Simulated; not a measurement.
The cell whose phonons are given is a generated cell of HgTe: the first start was made by placing the elements on the sites of a structure type, and the end was not matched to a known phase here, so it may be hypothetical. Known forms of HgTe include space group No. 216.

Phonons of a relaxed structure of HgTe by density-functional perturbation theory (low response-accuracy setting, no LO–TO term) at Γ and zone-boundary points with q components 0 or ½ of the primitive reciprocal vectors. Computed with PBE (plane waves to 420 eV, PAW, scalar-relativistic). Γ-centred k-mesh 10×10×6, Fermi–Dirac smearing 0.05 eV. The values are rounded to 5 cm⁻¹; in metals and narrow-gap cells they move by 10 % and more with mesh and smearing.

```yaml
crystal:
  lattice:
    - [4.27226, 0.00000, 0.00000]
    - [-2.13613, 3.69988, 0.00000]
    - [0.00000, 0.00000, 7.44980]
  atoms:
    - { symbol: Hg, position: [0.00000, 0.00000, 0.00000] }
    - { symbol: Hg, position: [0.00000, 0.00000, 0.50000] }
    - { symbol: Te, position: [0.33333, 0.66667, 0.25000] }
    - { symbol: Te, position: [0.66667, 0.33333, 0.75000] }
```

Space group P6₃/mmc (No. 194), NiAs type.

Are there soft modes? Where, and how strong?

It is dynamically unstable: imaginary modes at M (½, 0, 0) (30i cm⁻¹).

Give the phonon wavenumbers.


```json
[
 {"q": "Γ", "wavenumbers (cm⁻¹; i marks imaginary)": "0 (×3), 30 (×2), 45 (×2), 65, 75 (×2), 85 (×2)"},
 {"q": "M (½, 0, 0)", "wavenumbers (cm⁻¹; i marks imaginary)": "30i, 20, 30, 35, 40, 55 (×2), 75, 90 (×2), 95, 110"},
 {"q": "A (0, 0, ½)", "wavenumbers (cm⁻¹; i marks imaginary)": "5 (×4), 60 (×2), 65 (×4), 80 (×2)"},
 {"q": "L (½, 0, ½)", "wavenumbers (cm⁻¹; i marks imaginary)": "30 (×2), 35 (×2), 55 (×2), 65 (×2), 75 (×2), 105 (×2)"}
]
```

The atoms are displaced along the most unstable mode at M (½, 0, 0) (largest move 0.15 Å) and cell and atoms are relaxed. What results?

The pattern moves Hg by 0.00, Te by 1.00 (largest amplitude of each element, relative to the largest of all) and lowers the symmetry to Pnnm (No. 58) in a cell of 8 atoms. On relaxation it does not go back: it reaches Pnnm (No. 58), 0.06 eV/atom below the parent; volume +13.5 %.

```cif
data_Hg4Te4
_chemical_formula_sum 'Hg4 Te4'
_space_group_name_H-M_alt 'Pnnm'
_space_group_IT_number 58
_space_group_name_Hall '-P 2 2n'
_cell_length_a 7.20952
_cell_length_b 8.44030
_cell_length_c 4.39409
_cell_angle_alpha 90.000
_cell_angle_beta 90.000
_cell_angle_gamma 90.000
loop_
_atom_site_label
_atom_site_type_symbol
_atom_site_symmetry_multiplicity
_atom_site_Wyckoff_symbol
_atom_site_fract_x
_atom_site_fract_y
_atom_site_fract_z
_atom_site_occupancy
Hg1 Hg 2 a 0.00000 0.00000 0.00000 1
Hg2 Hg 2 c 0.00000 0.50000 0.00000 1
Te1 Te 4 g 0.30727 0.31838 0.00000 1
```

No spin polarisation in the result.
